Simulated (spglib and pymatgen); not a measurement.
Ti₂AlC structure problem

This cell was written in a non-standard basis with a shifted origin.

```
Ti2AlC
1.0
   -4.67914    13.07302    -1.96365
   -5.70648    12.41122     0.83895
    2.74986     1.28837    -0.35550
Al C Ti
2 2 4
Direct
  0.95062   0.21360   0.24422
  0.28395   0.38026   0.57756
  0.61728   0.79693   0.91089
  0.61728   0.29693   0.91089
  0.95062   0.54761   0.24422
  0.28395   0.04625   0.57756
  0.28395   0.71427   0.57756
  0.95062   0.87959   0.24422
```

Question: Reduce this cell to its standard setting and name the space group.

Answer: Hexagonal, point group 6/mmm, Pearson symbol hP8; the primitive cell holds 8 atoms. Sites, in one of the equivalent choices of origin:

Space group P6₃/mmc (No. 194); a = 3.057 Å, b = 3.057 Å, c = 13.686 Å, α = 90.00°, β = 90.00°, γ = 120.00°

```
atom  site  symmetry       x       y       z
----  ----  --------  ------  ------  ------
Ti      4f       3m.  0.3333  0.6667  0.0840
Al      2d      -6m2  0.6667  0.3333  0.2500
C       2a      -3m.  0.0000  0.0000  0.0000
```

Coordinates from mp-12990 of the Materials Project (computed, not measured). By spglib and pymatgen, symprec 0.01 Å.
